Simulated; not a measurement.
CaSnS3:
```
CELL_PARAMETERS angstrom
      3.32792     1.92138     6.13582
     -3.32792     1.92138     6.13582
      0.00000    -3.84275     6.13582
ATOMIC_POSITIONS crystal
  Ca 0.35814 0.35814 0.35814
  Ca 0.64186 0.64186 0.64186
  Sn 0.15711 0.15711 0.15711
  Sn 0.84289 0.84289 0.84289
  S  0.21473 0.56090 0.96347
  S  0.78527 0.43910 0.03653
  S  0.96347 0.21473 0.56090
  S  0.03653 0.78527 0.43910
  S  0.56090 0.96347 0.21473
  S  0.43910 0.03653 0.78527
```

Cartesian axes are those of the cell as given.

Give the high-frequency dielectric tensor and the Born effective charge tensors of the independent atoms from DFPT, PBEsol (plane waves, PAW).


ε∞:
```
7.31  0.00  0.00
0.00  7.31  0.00
0.00  0.00  6.51
```
Z* of atom 1 (Ca), rows: field, columns: displacement, in e:
```
 2.50  -0.23   0.00
 0.23   2.50   0.00
 0.00   0.00   3.02
```
Z* of atom 3 (Sn), rows: field, columns: displacement, in e:
```
 4.57   0.10   0.00
-0.10   4.57   0.00
 0.00   0.00   3.26
```
Z* of atom 5 (S), rows: field, columns: displacement, in e:
```
-2.35   0.33  -0.50
 0.24  -2.36  -0.11
-0.53  -0.39  -2.10
```


Space group R-3. The first step of the workflow began from a Materials Project structure, measured or hypothetical; the Crystallography Open Database copy checked does not list it. Its standing as an ambient phase is unchecked. The PBEsol relaxation kept the symmetry of its start; of distortions, only those at the zone centre were tested. Spin–orbit coupling is left out wherever it is not named.

Potentials: the later of the program's two PAW sets.
